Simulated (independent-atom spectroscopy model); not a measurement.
Model calculation of the specular X-ray reflectivity by Parratt recursion with Névot-Croce roughness and Henke factors; no beam divergence or background; θ is the grazing angle of incidence, not 2θ. Photon energy 10000 eV (λ = 1.2398 Å).

**Question.** A film of Cr lies on Al₂O₃ (density 3.95 g/cm³, roughness 0.91 nm). What thickness, density and surface roughness give this curve?

(θ (°), log₁₀ R): (0.100, -0.02), (0.150, -0.04), (0.200, -0.06), (0.250, -0.21), (0.300, -0.50), (0.350, -1.02), (0.400, -1.77), (0.450, -2.22), (0.500, -2.13), (0.550, -2.20), (0.600, -2.46), (0.650, -2.88), (0.700, -3.32), (0.750, -3.38), (0.800, -3.32), (0.850, -3.39), (0.900, -3.60), (0.950, -3.95), (1.000, -4.30), (1.050, -4.40), (1.100, -4.38), (1.150, -4.44), (1.200, -4.62), (1.250, -4.91), (1.300, -5.22), (1.350, -5.39), (1.400, -5.44), (1.450, -5.50), (1.500, -5.66), (1.550, -5.90), (1.600, -6.18), (1.650, -6.40), (1.700, -6.52), (1.750, -6.62), (1.800, -6.77), (1.850, -6.99), (1.900, -7.24), (1.950, -7.48), (2.000, -7.66), (2.050, -7.80), (2.100, -7.97), (2.150, -8.18), (2.200, -8.42), (2.250, -8.66), (2.300, -8.88)

**Answer.** The curve was made with thickness 11 nm, density 6.31 g/cm³ and roughness 0.75 nm. In a fit the fringe spacing fixes the thickness, the fringe contrast, and the critical angle where the film's is the higher one, the density, and the decay at high angle the roughness. Three successive clear minima on this grid, from 0.45° to 1.05°, give λ/(2Δsin θ) ≈ 12 nm without a refraction correction.
